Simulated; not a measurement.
### Question
Name crystals whose computed values (PBEsol (plane waves, PAW)) fall in these windows: G_Hill (GPa) 9.0 to 12; B₀ by P(V) fit (GPa) 18 to 24.

### Answer


| crystal | G_Hill (GPa) | B₀ by P(V) fit (GPa) |
|---|---|---|
| Yb, fcc (Cu type) | 10.9 | 21.0 |
| Cs2NbF6, P-3m1 (Cs on 2d, Nb on 1a, F on 6i) | 10.1 | 22.8 |
Others may fit too.

The 4f shell is in the valence, and the state reached may lie above the lowest one. Spin orders computed, not proven ground states: Cs2NbF6, P-3m1 (Cs on 2d, Nb on 1a, F on 6i) ferromagnetic. Relaxed far from the usual cell of the phase: Yb, fcc (Cu type). Standing as an ambient phase not checked: Cs2NbF6, P-3m1 (Cs on 2d, Nb on 1a, F on 6i). Began spin-polarised and lost the moments: Yb, fcc (Cu type). All cells were relaxed under the symmetry of their starts (and spin orders); stability against distortions was not tested throughout. No Hubbard U is applied. Scalar-relativistic: spin–orbit coupling is off unless named, which matters more the heavier the elements.

Potentials: the later of the program's two PAW sets.
